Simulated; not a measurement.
Computed with DFT PBE, scalar-relativistic, plane waves, PAW. Each cell gets a short relaxation within its symmetry: 420 eV, a coarse mesh through Γ, smearing of 0.15 eV, at most 16 steps to 0.08 eV/Å and 0.8 GPa. Magnetic atoms start with parallel moments. Energies are free energies per atom, good to about 0.1 eV/atom between metallic cells, end volumes are rough, and groups of ends are read at 0.1 Å.

Two unrelaxed guesses for CaYb₂O₃:

A.

Space group Cmmm (No. 65). a = 5.107 Å, b = 6.241 Å, c = 7.611 Å, α = 90.00°, β = 90.00°, γ = 90.00°
```json
{"atom": "Ca", "site": "2d", "symmetry": "mmm", "x": "0.0000", "y": "0.0000", "z": "0.5000"}
{"atom": "Yb", "site": "2c", "symmetry": "mmm", "x": "0.5000", "y": "0.0000", "z": "0.5000"}
{"atom": "Yb", "site": "2b", "symmetry": "mmm", "x": "0.5000", "y": "0.0000", "z": "0.0000"}
{"atom": "O", "site": "4f", "symmetry": "..2/m", "x": "0.2500", "y": "0.2500", "z": "0.5000"}
{"atom": "O", "site": "2a", "symmetry": "mmm", "x": "0.0000", "y": "0.0000", "z": "0.0000"}
```

B.

Space group Cmmm (No. 65). a = 5.505 Å, b = 8.964 Å, c = 4.132 Å, α = 90.00°, β = 90.00°, γ = 90.00°
```json
{"atom": "Ca", "site": "2b", "symmetry": "mmm", "x": "0.5000", "y": "0.0000", "z": "0.0000"}
{"atom": "Yb", "site": "4f", "symmetry": "..2/m", "x": "0.2500", "y": "0.2500", "z": "0.5000"}
{"atom": "O", "site": "4i", "symmetry": "m2m", "x": "0.5000", "y": "0.3441", "z": "0.0000"}
{"atom": "O", "site": "2d", "symmetry": "mmm", "x": "0.0000", "y": "0.0000", "z": "0.5000"}
```

Question: Does the order of the two change on relaxation?

Answer: As given, A is lower by 0.23 eV/atom. Relaxed, B is lower by 0.22 eV/atom, so the order turns round. A goes from Cmmm at 20.2 Å³/atom to P4/mmm at 21.3 Å³/atom and gains 0.47 eV/atom. B goes from Cmmm at 17.0 Å³/atom to Cmmm at 17.7 Å³/atom and gains 0.92 eV/atom. The closest pair in A goes from Ca–O and Yb–O at 2.02 Å to Ca–O and Yb–O at 2.19 Å. The closest pair in B goes from O–O at 2.49 Å to Ca–O at 2.14 Å. At the end: counting O atoms around Ca and Yb (those within 1.25 times the shortest such distance or 1.15 times the sum of covalent radii, 1.27 where that leaves under three; a plus sign parts nearer from farther groups; the shortest distance is added where it exceeds 1.18 times the sum of covalent radii; a slash parts the counts of unlike sites), A has Ca 4, Yb 4/4 from 3.1 Å and B has Ca 2, Yb 4+2. The lowest end among all the guesses of this search lies 0.81 eV/atom under the better of the two.

The 4f shell of Yb is treated without a Hubbard U. Other magnetic orders may lie lower.

Run times: of two of the runs behind this (PBE cell relaxation; inputs of 6 atoms), the shorter needed 60 s of wall time and the longer 93 s, on one thread of Intel Xeon 6975P-C (Granite Rapids). Launch command: `dft run input.yaml --threads 1 --pin off --max-ram 2560MiB --backend cpu --events-out ev --progress --plain --runs-dir out`. The hosts were shared with other jobs. The program was a development build.
